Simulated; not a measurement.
IrO2 (rutile, P4_2/mnm) at seven volumes, plane-wave PAW r²SCAN, shape and atoms relaxed at each. One row is withheld.

```tsv
V (Å³/atom)	P (GPa)
9.656	34.13
9.974	20.80
10.292	9.53
10.611	0.00
10.929	-8.05
11.247	?
11.565	-20.49
```

### Question
Fit the shown pressures and predict the withheld one.

### Answer
P = (3/2)B₀(x^(7/2) − x^(5/2))[1 + (3/4)(B′ − 4)(x − 1)] with x = (V₀/V)^(2/3). Least squares on the six rows gives V₀ = 10.611 Å³/atom, B₀ = 291 GPa, B′ = 4.64. At V = 11.247, x = 0.9619 and P = -14.80 GPa. The run itself gave -14.82 GPa.

The cell was relaxed with r²SCAN under the symmetry of its start; of distortions, only those at the zone centre were tested. The run is not spin-polarised. The volume moved by -15 % from the start of the relaxation. Scalar-relativistic: spin–orbit coupling is off unless named, which matters more the heavier the elements.

Potentials: the later of the program's two PAW sets.
